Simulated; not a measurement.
**ScTiAl4: course of a relaxation**

Computed with DFT PBE, scalar-relativistic, plane waves, PAW. (420 eV cutoff, 6×6×6 k-mesh, Gaussian smearing of 0.10 eV, no spin polarisation)

What was changed: 2 of 4 Ti sites taken by Sc, cell and atoms relaxed.

Command:

```bash
dft run input.yaml --threads 2 --pin off --max-ram 5120MiB --backend cpu --events-out ev --progress --plain --runs-dir out
```

Input:

```yaml
crystal:
  lattice:
    - [4.0377673492, 0.0, -4.089461325]
    - [4.0377673492, 0.0, 4.089461325]
    - [-2.0188836746, -6.2053778816, 0.0]
  atoms:
    - { symbol: Sc, position: [0.3280701409, 0.3280701409, 0.3122805636] }
    - { symbol: Ti, position: [0.8280701409, 0.8280701409, 0.3122805636] }
    - { symbol: Sc, position: [0.1719298591, 0.1719298591, 0.6877194364] }
    - { symbol: Ti, position: [0.6719298591, 0.6719298591, 0.6877194364] }
    - { symbol: Al, position: [0.5, 0.5, 0.0] }
    - { symbol: Al, position: [0.0, 0.0, 0.0] }
    - { symbol: Al, position: [0.16416432, 0.66416432, 0.6566572801] }
    - { symbol: Al, position: [0.66416432, 0.16416432, 0.6566572801] }
    - { symbol: Al, position: [0.83583568, 0.33583568, 0.3433427199] }
    - { symbol: Al, position: [0.33583568, 0.83583568, 0.3433427199] }
    - { symbol: Al, position: [1.0, 0.5, 0.0] }
    - { symbol: Al, position: [0.5, 0.0, 0.0] }
basis:
  ecutwfc: 420
kpoints:
  mp_grid: { grid: [6, 6, 6] }
hamiltonian:
  xc: pbe
scf:
  occupations: { method: gaussian, width: 0.1 }
output:
  forces: true
  stress: true
  eigenvalues: true
  write_density: true
  write_potential: true
  elf: true
  volumetric_format: npy
relax:
  adjacent_minimum: "off"
  f_tol: 0.015
  max_steps: 60
  cell: { stress_tol: 0.15 }
```

F is the free energy. Steps run on the plane waves of an earlier cell, but the last one, and at times one on the way, on a freshly chosen basis, so a repeated geometry can differ a little in energy.

Steps:

```
step F − F(1) (eV) largest force component (eV/Å) V (Å³/atom) P (GPa)
   1         0.0000                           0.561       17.078    -0.23
   2        -0.0214                           0.410       16.985     0.52
   3        -0.0647                           0.012       17.069    -0.13
   4        -0.0650                           0.009       17.043     0.01
   5        -0.0649                           0.009       17.043     0.01
```

Relaxed structure:

```xyz
12
Lattice="4.0410 -0.0036 -4.0978 4.0410 -0.0036 4.0978 -2.0150 -6.1735 0.0000" Properties=species:S:1:pos:R:3 pbc="T T T"
Sc    2.0433   -1.9189    0.0000
Ti    6.0360   -1.9472    0.0000
Sc   -0.0173   -4.2582    0.0000
Ti    4.0719   -4.2371    0.0000
Al    4.0998    0.0227    0.0000
Al   -0.0588   -0.0263    0.0000
Al    2.0225   -4.0544    2.0571
Al    2.0225   -4.0544   -2.0571
Al    4.0444   -2.1264   -2.0408
Al    4.0444   -2.1264    2.0408
Al    6.0614   -0.0054   -2.0040
Al    2.0205   -0.0018   -2.0939
```

The structure is monoclinic, space group C2/m (No. 12). The conventional cell has a = 8.082 Å, b = 8.196 Å, c = 6.494 Å, α = 90.00°, β = 108.02°, γ = 90.00°. Around Sc (site symmetry m) lie 10 Al at 2.83 to 2.97 Å and 1 Ti at 3.08 Å and 1 Sc at 3.12 Å. Ti (site symmetry m) is surrounded by 10 Al at 2.76 to 2.94 Å and 1 Ti at 3.02 Å and 1 Sc at 3.08 Å. Al (site symmetry m) has 2 Ti at 2.76 Å and 8 Al at 2.80 to 2.96 Å and 2 Sc at 2.83 Å as nearest neighbours. Around Al (site symmetry 1) lie 6 Al at 2.79 to 2.96 Å and 3 Ti at 2.86 to 2.94 Å and 3 Sc at 2.87 to 2.97 Å. Al (site symmetry 2) has 2 Ti at 2.79 Å and 8 Al at 2.80 to 2.95 Å and 2 Sc at 2.84 Å as nearest neighbours.

The run converged. The run took 3.7 min on 2 threads of Intel(R) Xeon(R) Processor @ 2.50GHz (Skylake/Cascade Lake), on a shared host, peak memory 0.87 GiB.